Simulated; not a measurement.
MoN:
```
CELL_PARAMETERS angstrom
      0.00000     2.13375     2.13375
      2.13375     0.00000     2.13375
      2.13375     2.13375     0.00000
ATOMIC_POSITIONS crystal
  Mo 0.00000 0.00000 0.00000
  N  0.50000 0.50000 0.50000
```

Relaxed with LDA.

### Question
Decompose the optical modes at the zone centre into irreducible representations, and say which are infrared and Raman allowed.

### Answer
Point group m-3m: Γ_opt = T1u. Infrared: T1u. Raman: none.

### Question
Assign frequencies (DFPT, plane-wave PAW LDA).

### Answer
T1u 218 cm⁻¹.

Space group Fm-3m (rock salt). The workflow started from a Materials Project entry (that database holds measured and hypothetical structures alike); the Crystallography Open Database copy checked does not list it. COD files the formula under space group No. 186. Its standing as an ambient phase is unchecked. The cell was relaxed with LDA under the symmetry of its start. At this level the phase is mechanically unstable. No spin polarisation was allowed. With an odd number of electrons in the cell and no spin polarisation, the count alone makes it a metal. As this level gives no gap, phonon frequencies hold no LO–TO term and depend on the k-mesh and smearing (Fermi–Dirac, 0.1 eV here).

Potentials: the later of the program's two PAW sets.
